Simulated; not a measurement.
ZrAs₄Ge₂:
```
CELL_PARAMETERS angstrom
      3.82683     0.00000     0.00000
     -1.91342     3.31413     0.00000
      0.00000     0.00000    46.00000
ATOMIC_POSITIONS crystal
  As 0.33333 0.66667 0.39111
  Ge 0.66667 0.33333 0.41464
  As 0.66667 0.33333 0.46641
  Zr 0.00000 0.00000 0.50000
  As 0.33333 0.66667 0.53359
  Ge 0.33333 0.66667 0.58536
  As 0.66667 0.33333 0.60889
```
Free-standing layer in the xy plane with vacuum along z and no interaction between images.

Relaxed with r²SCAN+D4. Special points in fractions of this cell's reciprocal vectors: Γ (0.000, 0.000, 0.000); M (0.500, 0.000, 0.000); K (0.333, 0.333, 0.000).

### Question
List the band energies nearest the Fermi level at these points for r²SCAN+D4 (plane waves, PAW).

### Answer
In eV from the Fermi level; about four levels below and three above (degenerate sets whole), none deeper than 8.9 eV; points with the same levels are listed once.

```
k                          below           above
-  -----------------------------  --------------
Γ  -1.47 -1.47 -1.43 -1.34 -1.34  0.33 0.74 0.74
M        -2.04 -1.47 -0.52 -0.25  0.95 1.29 1.99
K        -3.21 -1.96 -1.96 -1.75  1.23 1.23 1.93
```

Space group P-3m1 (MA2Z4 (octahedral core, outer Z over the far inner Z)-type). The layer was typed in or built on a layer type; whether it exists free-standing was not checked. The cell was relaxed with r²SCAN+D4 under the symmetry of its start; its stability against distortions is not shown here. The layer is a metal in this run: bands cross the Fermi level away from the listed points, so the levels below and above do not bound a gap. The run is not spin-polarised. Scalar-relativistic: spin–orbit coupling is off unless named, which matters more the heavier the elements.

Potentials: the later of the program's two PAW sets.
